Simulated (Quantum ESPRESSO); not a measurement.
## Band energies of GeSi at +0.5 % isotropic strain

```xyz
2
Lattice="0.0000 2.7830 2.7830 2.7830 0.0000 2.7830 2.7830 2.7830 0.0000" Properties=species:S:1:pos:R:3 pbc="T T T"
Si     0.0000     0.0000     0.0000
Ge     1.3915     1.3915     1.3915
```

PBE (stringent potentials; pw.x of Quantum ESPRESSO, ONCV potentials, no spin-orbit coupling); path ΓXWKΓLUWLK,UX; energies in eV from the valence-band maximum.

| k (1/Å) | point | band 9 | band 10 | band 11 | band 12 | band 13 | band 14 | band 15 | band 16 |
|---|---|---|---|---|---|---|---|---|---|
| 0.00 | Γ | -24.31 | -12.31 | 0.00 | 0.00 | 0.00 | 1.52 | 2.53 | 2.53 |
| 0.34 |  | -24.31 | -11.94 | -2.25 | -1.07 | -1.07 | 1.77 | 3.40 | 4.06 |
| 0.79 |  | -24.31 | -10.33 | -5.85 | -2.58 | -2.58 | 0.67 | 1.89 | 7.49 |
| 1.13 | X | -24.31 | -8.73 | -7.91 | -2.94 | -2.94 | 0.64 | 0.93 | 9.54 |
| 1.24 |  | -24.31 | -8.73 | -7.90 | -3.05 | -3.05 | 0.86 | 1.15 | 9.09 |
| 1.58 |  | -24.31 | -8.65 | -7.77 | -3.79 | -3.73 | 3.28 | 3.59 | 5.59 |
| 1.69 | W | -24.31 | -8.64 | -7.75 | -3.87 | -3.80 | 4.36 | 4.43 | 4.57 |
| 2.09 | K | -24.31 | -8.92 | -7.58 | -4.27 | -2.51 | 1.22 | 4.14 | 7.30 |
| 2.49 |  | -24.31 | -10.39 | -5.94 | -3.77 | -1.41 | 2.25 | 4.73 | 5.01 |
| 2.89 |  | -24.31 | -11.80 | -3.10 | -1.67 | -0.34 | 2.37 | 3.09 | 3.31 |
| 3.19 |  | -24.31 | -12.28 | -0.48 | -0.15 | -0.02 | 1.83 | 2.56 | 2.60 |
| 3.29 | Γ | -24.31 | -12.31 | 0.00 | 0.00 | 0.00 | 1.52 | 2.53 | 2.53 |
| 3.62 |  | -24.31 | -11.97 | -2.71 | -0.48 | -0.48 | 1.66 | 3.19 | 3.19 |
| 4.05 |  | -24.31 | -10.63 | -6.41 | -1.20 | -1.20 | 0.94 | 3.60 | 3.60 |
| 4.27 | L | -24.31 | -10.17 | -7.18 | -1.30 | -1.30 | 0.84 | 3.54 | 3.54 |
| 4.46 |  | -24.31 | -10.04 | -7.14 | -2.30 | -1.52 | 1.69 | 3.46 | 4.01 |
| 4.76 |  | -24.31 | -9.42 | -7.19 | -4.08 | -2.18 | 1.58 | 5.45 | 5.87 |
| 4.96 | U | -24.31 | -8.92 | -7.58 | -4.27 | -2.51 | 1.22 | 4.14 | 7.30 |
| 5.16 |  | -24.31 | -8.82 | -7.63 | -4.16 | -3.12 | 2.31 | 4.25 | 5.91 |
| 5.36 | W | -24.31 | -8.64 | -7.75 | -3.87 | -3.80 | 4.36 | 4.43 | 4.57 |
| 5.56 |  | -24.31 | -9.09 | -7.36 | -4.12 | -3.08 | 3.57 | 3.70 | 5.59 |
| 5.96 |  | -24.31 | -10.04 | -7.14 | -2.30 | -1.54 | 1.75 | 3.35 | 4.09 |
| 6.16 | L | -24.31 | -10.17 | -7.18 | -1.30 | -1.30 | 0.84 | 3.54 | 3.54 |
| 6.24 |  | -24.31 | -10.14 | -7.17 | -1.56 | -1.35 | 1.09 | 3.50 | 3.64 |
| 6.59 |  | -24.31 | -9.58 | -7.12 | -3.82 | -2.05 | 1.72 | 4.95 | 5.48 |
| 6.85 | K | -24.31 | -8.92 | -7.58 | -4.27 | -2.51 | 1.22 | 4.14 | 7.30 |
| 6.85 | U | -24.31 | -8.92 | -7.58 | -4.27 | -2.51 | 1.22 | 4.14 | 7.30 |
| 7.25 | X | -24.31 | -8.73 | -7.91 | -2.94 | -2.94 | 0.64 | 0.93 | 9.54 |

The PBE gap is indirect, 0.59 eV, from Γ to 80 % of the way from Γ to X; the smallest direct gap is 1.52 eV.

Spin-orbit splittings are left out.

Geometry strained from the cell relaxed with PBEsol, atoms relaxed again.

The structure is a Materials Project entry; no match was found in the copy of COD used, and its stability was not checked.
